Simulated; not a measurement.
# ZnS with indium replacing Zn: do the settings matter for the field gradients?

This input was run with an electronic-structure code:

```yaml
crystal:
  lattice:
    - [7.622, 0.0, 0.0]
    - [-3.811, 6.6008456276, 0.0]
    - [0.0, 0.0, 12.468]
  atoms:
    - { symbol: In, position: [0.1666666666, 0.3333333334, 0.0] }
    - { symbol: Zn, position: [0.1666666666, 0.3333333334, 0.5] }
    - { symbol: Zn, position: [0.1666666666, 0.8333333334, 0.0] }
    - { symbol: Zn, position: [0.1666666666, 0.8333333334, 0.5] }
    - { symbol: Zn, position: [0.6666666666, 0.3333333334, 0.0] }
    - { symbol: Zn, position: [0.6666666666, 0.3333333334, 0.5] }
    - { symbol: Zn, position: [0.6666666666, 0.8333333334, 0.0] }
    - { symbol: Zn, position: [0.6666666666, 0.8333333334, 0.5] }
    - { symbol: Zn, position: [0.3333333334, 0.1666666666, 0.25] }
    - { symbol: Zn, position: [0.3333333334, 0.1666666666, 0.75] }
    - { symbol: Zn, position: [0.3333333334, 0.6666666666, 0.25] }
    - { symbol: Zn, position: [0.3333333334, 0.6666666666, 0.75] }
    - { symbol: Zn, position: [0.8333333334, 0.1666666666, 0.25] }
    - { symbol: Zn, position: [0.8333333334, 0.1666666666, 0.75] }
    - { symbol: Zn, position: [0.8333333334, 0.6666666666, 0.25] }
    - { symbol: Zn, position: [0.8333333334, 0.6666666666, 0.75] }
    - { symbol: S, position: [0.1666666666, 0.3333333334, 0.1925] }
    - { symbol: S, position: [0.1666666666, 0.3333333334, 0.6925] }
    - { symbol: S, position: [0.1666666666, 0.8333333334, 0.1925] }
    - { symbol: S, position: [0.1666666666, 0.8333333334, 0.6925] }
    - { symbol: S, position: [0.6666666666, 0.3333333334, 0.1925] }
    - { symbol: S, position: [0.6666666666, 0.3333333334, 0.6925] }
    - { symbol: S, position: [0.6666666666, 0.8333333334, 0.1925] }
    - { symbol: S, position: [0.6666666666, 0.8333333334, 0.6925] }
    - { symbol: S, position: [0.3333333334, 0.1666666666, 0.4425] }
    - { symbol: S, position: [0.3333333334, 0.1666666666, 0.9425] }
    - { symbol: S, position: [0.3333333334, 0.6666666666, 0.4425] }
    - { symbol: S, position: [0.3333333334, 0.6666666666, 0.9425] }
    - { symbol: S, position: [0.8333333334, 0.1666666666, 0.4425] }
    - { symbol: S, position: [0.8333333334, 0.1666666666, 0.9425] }
    - { symbol: S, position: [0.8333333334, 0.6666666666, 0.4425] }
    - { symbol: S, position: [0.8333333334, 0.6666666666, 0.9425] }
total_charge: 1
kpoints:
  mp_grid: { grid: [3, 3, 2] }
scf:
  occupations: { method: fermi_dirac, width: 0.01 }
  mixing: { preconditioner: local_kerker }
hamiltonian:
  xc: revpbe
  pseudopotentials: { kind: paw }
output:
  forces: true
  stress: true
  populations: true
  efg:
    quadrupole_moments_barn: { In: 0.772, Zn: 0.122, S: -0.0694 }
    contact_densities: true
  write_density: true
  write_potential: true
  elf: true
  volumetric_format: npy
```

It converged. Of its output the block on the nuclei alone is shown, without the SCF iterations, energies, forces and stress (one atom of each set, the first 14 sets):

```
--- PAW observables at the nuclei: V_zz in 10²¹ V/m², potentials from the cell's mean, atoms counted from 1 ---
  atom   1  In V_zz =    +4.196646   η = 0.0000   by run symmetry: allowed   C_q = +78.3383 MHz
            electrostatic potential = -7935.243699 V   contact ρ = 1133490.755546 e/Å³
  atom   2  Zn V_zz =    +2.449174   η = 0.0000   by run symmetry: allowed   C_q = +7.2249 MHz
            electrostatic potential = -3942.370877 V   contact ρ = 166677.937044 e/Å³
  atom   3  Zn V_zz =    -1.082851   η = 0.6745   by run symmetry: allowed   C_q = -3.1944 MHz
            electrostatic potential = -3941.762966 V   contact ρ = 166677.785108 e/Å³
  atom   4  Zn V_zz =    +2.210096   η = 0.0453   by run symmetry: allowed   C_q = +6.5197 MHz
            electrostatic potential = -3942.401966 V   contact ρ = 166677.869110 e/Å³
  atom   9  Zn V_zz =    -1.183838   η = 0.9743   by run symmetry: allowed   C_q = -3.4923 MHz
            electrostatic potential = -3942.091987 V   contact ρ = 166677.819398 e/Å³
  atom  10  Zn V_zz =    +3.430460   η = 0.0516   by run symmetry: allowed   C_q = +10.1197 MHz
            electrostatic potential = -3942.124309 V   contact ρ = 166678.245049 e/Å³
  atom  15  Zn V_zz =    +1.293069   η = 0.0000   by run symmetry: allowed   C_q = +3.8145 MHz
            electrostatic potential = -3942.244014 V   contact ρ = 166677.797941 e/Å³
  atom  16  Zn V_zz =    +2.374981   η = 0.0000   by run symmetry: allowed   C_q = +7.0061 MHz
            electrostatic potential = -3942.266211 V   contact ρ = 166678.035083 e/Å³
  atom  17  S  V_zz =    +3.376487   η = 0.0000   by run symmetry: allowed   C_q = -5.6660 MHz
            electrostatic potential = -1632.970069 V   contact ρ = 19777.818351 e/Å³
  atom  18  S  V_zz =    -0.459162   η = 0.0000   by run symmetry: allowed   C_q = +0.7705 MHz
            electrostatic potential = -1633.454055 V   contact ρ = 19777.702309 e/Å³
  atom  19  S  V_zz =    -0.473168   η = 0.9103   by run symmetry: allowed   C_q = +0.7940 MHz
            electrostatic potential = -1633.374625 V   contact ρ = 19777.694286 e/Å³
  atom  20  S  V_zz =    -0.741873   η = 0.3856   by run symmetry: allowed   C_q = +1.2449 MHz
            electrostatic potential = -1633.509453 V   contact ρ = 19777.695692 e/Å³
  atom  25  S  V_zz =    +0.391822   η = 0.4075   by run symmetry: allowed   C_q = -0.6575 MHz
            electrostatic potential = -1633.608163 V   contact ρ = 19777.666709 e/Å³
  atom  26  S  V_zz =    +3.973591   η = 0.5130   by run symmetry: allowed   C_q = -6.6680 MHz
            electrostatic potential = -1632.816991 V   contact ρ = 19777.653189 e/Å³
```

(1) Can these gradients be trusted, and how do they compare with a run on standard settings?

Answers

(1) They agree with the standard run. Against the standard input the change is `hamiltonian.xc`: pbe → revpbe; `scf.mixing.preconditioner`: not typed → local_kerker. A site carries the number of its first atom; V_zz in 10²¹ V/m².

| site | atom | V_zz standard | η standard | V_zz here | η here |
| --- | --- | --- | --- | --- | --- |
| In | 1 | 4.15 | 0.00 | 4.20 | 0.00 |
| Zn2 | 2 | 2.43 | 0.00 | 2.45 | 0.00 |
| Zn4 | 4 | 2.20 | 0.05 | 2.21 | 0.05 |
| Zn10 | 10 | 3.41 | 0.05 | 3.43 | 0.05 |
| Zn15 | 15 | 1.29 | 0.00 | 1.29 | 0.00 |
| Zn16 | 16 | 2.36 | 0.00 | 2.37 | 0.00 |
| S17 | 17 | 3.38 | 0.00 | 3.38 | 0.00 |
| S19 | 19 | -0.47 | 0.90 | -0.47 | 0.91 |
| S20 | 20 | -0.74 | 0.38 | -0.74 | 0.39 |
| S25 | 25 | 0.40 | 0.40 | 0.39 | 0.41 |
| S26 | 26 | 3.99 | 0.52 | 3.97 | 0.51 |
| S32 | 32 | -2.01 | 0.00 | -2.00 | 0.00 |

The largest change of V_zz is on In, from 4.15 to 4.20. In per cent, |V_zz| changes by +1 on In, 0 to +1 on Zn, 0 on S (all sites that start above 0.5). The table leaves out 4 of the 16 sites, with |V_zz| up to 1.19; their tensors move by 0.01 at most along any direction. The statements above cover all sites. SCF iterations: 10 and 9.

On the reference run: The defect repeats with the cell of 32 atoms, so it feels its images: sites between two images don't show the values beside a lone defect, and zeros or small values of η there can come from the images' arrangement. S and Zn carry a gradient in the pure host already, so the values there aren't the defect's effect alone. A uniform background compensates the cell's charge. Without spin–orbit coupling (the program notes it for In) the gradients can shift by some per cent, and by up to a factor of two, as the program warns. The neighbours have not yet relaxed around the defect (largest force 2.0 eV/Å), so a real crystal will differ.

Time and hardware: of two timed runs behind this (inputs of 32 atoms), the shorter took 4 min of wall time and the longer 4.5 min, on one thread of Arm Neoverse N1. Launch command: `dft run input.yaml --threads 1 --pin off --max-ram 3072MiB --backend cpu --events-out ev --progress --plain --runs-dir out`. The machines were shared, and the program was a development build.
